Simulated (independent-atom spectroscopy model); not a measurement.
## Angle-resolved photoemission from 10 nm Ni on InP

Model calculation of the angle-resolved photoelectron peak ratio of a uniform film on a substrate, with effective attenuation lengths from TPP-2M inelastic mean free paths (nominal band gaps) corrected for elastic scattering by the single-scattering albedo, Dirac-Hartree-Slater cross sections, magic-angle geometry in the dipole approximation. Angles are from the surface normal. Film Ni (8.37 g/cm³) on InP (4.81 g/cm³), photon energy 5414.7 eV, peaks Ni 2s (film) and In 2p3/2 (substrate).

Attenuation lengths: 4.61 nm for the film peak in the film, 1.96 nm for the substrate peak in the film and 2.98 nm in the substrate.

The ratio is R = R∞·[1 − exp(−d/(L_f cos θ))]/exp(−d/(L_s cos θ)), with L_f and L_s the first two lengths and R∞ = 0.7163 the ratio of the bulk signals, which holds the third.

```
emission angle (°)  film/substrate ratio
                 0                   105
                10                   114
                20                   148
                30                   240
```
